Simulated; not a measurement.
## Nb: stiffness from a series of strains

```
CELL_PARAMETERS angstrom
0.00000 2.11500 2.11500
2.11500 0.00000 2.11500
2.11500 2.11500 0.00000
ATOMIC_POSITIONS crystal
Nb 0.00000 0.00000 0.00000
```

Conventional cell: a = 4.230 Å, b = 4.230 Å, c = 4.230 Å, α = 90.00°, β = 90.00°, γ = 90.00°. Nb (atom 1) has 12 Nb at 2.99 Å as nearest neighbours.

The geometry is COD entry 1534903, unchecked; take it as a test cell.

All numbers below come from DFT, LDA, all-electron LAPW, scalar-relativistic.

The runs use a Γ-centred 13×13×13 k mesh, Fermi–Dirac smearing of 0.03 eV, basis error target 0.5 meV/atom, no spin polarisation.

The strain is applied along the Cartesian axes of the cell as listed (the other components stay zero). Fractional coordinates are held (clamped ions).

σ is the change of stress from the unstrained cell, whose pressure is -10.33 GPa (positive in compression); in σ tension is positive, so slopes are stress–strain coefficients at that pressure. In a metal the k mesh adds noise.

Only quantities that a quadratic follows smoothly over the whole series are listed; rougher ones are left out.

| εxx = εyy | σzz (GPa) | σxx (GPa) |
| --- | --- | --- |
| -0.0200 | -10.38 | -4.18 |
| -0.0100 | -5.06 | -2.01 |
| 0.0000 | 0.00 | 0.00 |
| 0.0200 | 8.55 | 3.79 |

Fit the series and read off the stiffness at zero strain.

Least-squares fits y = p0 + p1 x + p2 x² to the rows give σzz (GPa): p1 = 474, p2 = -2200; σxx (GPa): p1 = 199, p2 = -520. So 2 C12 = 474 GPa and C11 + C12 = 199 GPa.

One run, at εxx = εyy = 0.0100, is withheld. Predict its row.

The fits give 4.48, 1.95; the run gave 4.55, 1.92.

Run times: 5 timed runs behind this took 5.4 to 13 s of wall time each (median 12 s), on one thread of Intel Xeon 6975P-C (Granite Rapids) or Intel Xeon Platinum 8488C (Sapphire Rapids). Launch command: `dft run input.yaml --threads 1 --pin off --max-ram 3072MiB --backend cpu --events-out ev --progress --plain --runs-dir out`. The hosts were shared, so the times are rough. The program was a development build.
